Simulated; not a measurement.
CaCl2 in space group Pnnm (No. 58; Ca on 2a, Cl on 4g) under volume change, plane-wave PAW r²SCAN, shape and atoms relaxed at each volume. At the two largest volumes the cell relaxes to nearly tetragonal, close to the rutile type.

```csv
V (Å³/atom),E − E(relaxed) (meV/atom),P (GPa),gap on the k-mesh (eV)
25.561,21.8,3.11,5.95
26.404,8.8,1.82,6.01
27.247,2.0,0.82,6.08
28.090,0.0,0.00,6.02
28.932,1.7,-0.62,5.93
29.775,(withheld),(withheld),(withheld)
30.618,(withheld),(withheld),(withheld)
```

Some entries are withheld; supply them.


- 29.775, E − E(relaxed) (meV/atom): 7.0
- 29.775, P (GPa): -1.42
- 29.775, gap on the k-mesh (eV): 5.91
- 30.618, E − E(relaxed) (meV/atom): 16.4
- 30.618, P (GPa): -2.15
- 30.618, gap on the k-mesh (eV): 5.90

What does a third-order Birch–Murnaghan fit to the energies give for V₀ and B′?

V₀ = 28.10 Å³/atom, B′ = 3.3. The fit runs across the change from the orthorhombic to the nearly tetragonal structure, so B′ is an effective value over this range, not that of the orthorhombic phase alone.

The first step of the workflow began from a Materials Project structure, measured or hypothetical; the Crystallography Open Database files this formula in space group No. 58, but the cells were not matched. Its standing as an ambient phase is unchecked. The cell was relaxed with r²SCAN under the symmetry of its start; whether a distortion lowers the energy is not shown.

Potentials: the later of the program's two PAW sets.
